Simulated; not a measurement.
TiB:
```
TiB
1.0
    2.98796     0.00000     0.00000
   -1.49398     2.58765     0.00000
    0.00000     0.00000    32.00000
B Ti
2 2
Direct
  0.33333   0.66667   0.50000
  0.66667   0.33333   0.50000
  0.00000   0.00000   0.54838
  0.00000   0.00000   0.45162
```
The layer is periodic in x and y and isolated along z.

Relaxed with r²SCAN+D4.

Question: All from DFT-r²SCAN+D4 with PAW potentials, unless another level is named. Give the electronic character.

Answer: metallic.

Question: Give the work function.

Answer: 4.91 eV.

Space group P6/mmm (hexagonal MBene M2B2-type). The layer was typed in or built on a layer type; whether it exists free-standing was not checked. The cell was relaxed with r²SCAN+D4 under the symmetry of its start; its stability against distortions is not shown here. The run is not spin-polarised.

Potentials: the later of the program's two PAW sets.
